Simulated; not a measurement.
ZrB2 (P6/mmm), relaxed with PBE (plane waves, PAW): a = b = 3.1710 Å, c = 3.5426 Å, α = β = 90.00°, γ = 120.00°.

| Property | Value |
|---|---|
| ΔH_f (eV/atom) | -1.02 |
| B₀ by P(V) fit (GPa) | 238 |

**Question.** The same phase is relaxed and computed with PBEsol in the same code. What are the cell and these values now?

**Answer.** a = 3.155 Å, b = 3.155 Å, c = 3.507 Å, α = 90.00°, β = 90.00°, γ = 120.00°.

ΔH_f (eV/atom): -1.08
B₀ by P(V) fit (GPa): 250

All cells were relaxed under the symmetry of their starts (and spin orders); stability against distortions was not tested throughout. Rows with no word on spin ran without spin polarisation. Spin–orbit coupling is left out wherever it is not named.

Potentials: the earlier of the program's two PAW sets. The files were generated under PBE; for other functionals the program regenerates the frozen cores, and for LDA and PBEsol the local potential too.

The program is a plane-wave DFT code.

Formation energies count from the lowest solids of the elements computed at the same level, not from gases.
